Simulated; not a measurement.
In DFT-r²SCAN with PAW potentials, Ge in the hexagonal phase (P6_3/mmc; Ge on 4f) relaxes to a = 3.996 Å, c = 6.599 Å. Ge has 4 nearest neighbours from 2.45 Å (tetrahedral).

The Kohn–Sham gap is 0.09 eV (direct). The valence maximum lies at Γ and the conduction minimum at Γ. HSE06 on the same cell gives 0.39 eV. Gap from r²SCAN with spin–orbit coupling: none (metallic).

The bulk modulus is 70.4 GPa. The relaxed-ion elastic constants in GPa are C11 = 155, C12 = 37.6, C13 = 20.6, C33 = 177, C44 = 44.6. The elastic constants imply a Debye temperature near 376 K. The highest mode at Γ lies at 297 cm⁻¹.

The first step of the workflow began from a Materials Project structure, measured or hypothetical; the Crystallography Open Database copy checked does not list it. It is not the phase usual at ambient conditions (space group No. 227). Symmetry was held in the r²SCAN relaxation; of distortions, only those at the zone centre were tested. Scalar-relativistic: spin–orbit coupling is off unless named, which matters more the heavier the elements.

Potentials: the later of the program's two PAW sets.
